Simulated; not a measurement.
Is this CrB₅ stable against decomposition?

Method: DFT PBE, scalar-relativistic, plane waves, PAW. Settings: cutoff 420 eV, Γ-centred meshes spaced at most about 0.3 Å⁻¹, and about 0.25 Å⁻¹ or finer for metals (2π included), Gaussian smearing. No spin polarisation.

The zero of energy is the elements' standard structures at the same level; no fitted shifts are applied.

Temperature and zero-point effects are left out.

The competitors are the elements and 7 reference phases of this chemical system (from databases or known types: Cr2B, Cr2B3, Cr3B4, Cr5B3, CrB, CrB2, CrB4), relaxed at the same level; other known phases may be missing.

The candidate was reached from: random cell.

```cif
data_structure
_symmetry_space_group_name_H-M 'P6/mmm'
_symmetry_Int_Tables_number 191
_cell_length_a 3.3322
_cell_length_b 3.3322
_cell_length_c 4.2164
_cell_angle_alpha 90.000
_cell_angle_beta 90.000
_cell_angle_gamma 120.000
_cell_volume 40.54
loop_
_atom_site_label
_atom_site_type_symbol
_atom_site_symmetry_multiplicity
_atom_site_Wyckoff_symbol
_atom_site_fract_x
_atom_site_fract_y
_atom_site_fract_z
_atom_site_occupancy
Cr1 Cr 1 b 0.00000 0.00000 0.50000 1
B1 B 4 h 0.33333 0.66667 0.21258 1
B2 B 1 a 0.00000 0.00000 0.00000 1
```

The lowest competing mixture at this composition:

| phase | space group | source | share of atoms | ΔE_f (eV/atom) |
| --- | --- | --- | --- | --- |
| B | - | element | 0.1667 | 0.000 |
| CrB4 | Pnnm (No. 58) | Materials Project | 0.8333 | -0.312 |

Task: What are the hull's energy here, the candidate's formation energy and its margin?

Result: The hull lies at -0.260 eV/atom, the weighted sum of the last column. The candidate has 0.665 eV/atom, which is 0.93 eV/atom above it. The candidate matches no cell in the subsets of the Crystallography Open Database and the Materials Project at hand. A phase this far over the hull is unlikely to be made. It holds B–B nets (shortest 1.79 Å).
